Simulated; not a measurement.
Si$_{2}$W:
```
CELL_PARAMETERS angstrom
      0.00000     3.93455     4.45970
      2.27860     0.00000     4.45970
      2.27860     3.93455     0.00000
ATOMIC_POSITIONS crystal
  Si 0.66407 0.33593 0.66407
  Si 0.33593 0.66407 0.33593
  Si 0.58593 0.91407 0.58593
  Si 0.91407 0.58593 0.91407
  W  0.00000 0.00000 0.00000
  W  0.25000 0.25000 0.25000
```

Relaxed with PBEsol. Special points in fractions of this cell's reciprocal vectors: Γ (0.000, 0.000, 0.000); Y (0.500, 0.000, 0.500); T (1.000, 0.500, 0.500); Z (0.500, 0.500, 0.000); Σ0 (0.000, 0.399, 0.399); U0 (1.000, 0.601, 0.601); C0 (0.500, 0.231, 0.731); A0 (0.500, 0.769, 0.269); L (0.500, 0.500, 0.500).

Question: List the band energies nearest the Fermi level at these points for PBEsol with spin–orbit coupling (plane waves, PAW).

Answer: In eV from the Fermi level; about four levels below and three above (degenerate sets whole), none deeper than 8.9 eV; points with the same levels are listed once.

```tsv
k	below	above
Γ	-2.50 -2.50 -1.99 -1.99	0.43 0.43 1.15 1.15
Y	-0.33 -0.33 -0.33 -0.33	2.31 2.31 2.31 2.31
T	-1.34 -1.34 -1.34 -1.34	1.39 1.39 1.39 1.39
Z	-1.70 -1.70 -1.70 -1.70	2.63 2.63 2.63 2.63
Σ0	-1.23 -1.23 -1.02 -1.02	0.37 0.37 1.89 1.89
C0	-0.36 -0.36 -0.15 -0.15	0.89 0.89 1.02 1.02
L	-1.80 -1.80 -0.62 -0.62	0.10 0.10 0.24 0.24
```

Space group Fddd. A made-up cell: these elements were put on the sites of a structure type; neither database checked (COD, Materials Project) lists it. It is not the phase usual at ambient conditions (space group No. 139). The PBEsol relaxation kept the symmetry of its start; its stability against distortions is not shown here. The run is not spin-polarised.

Potentials: the earlier of the program's two PAW sets. The files were generated under PBE; for other functionals the program regenerates the frozen cores, and for LDA and PBEsol the local potential too.
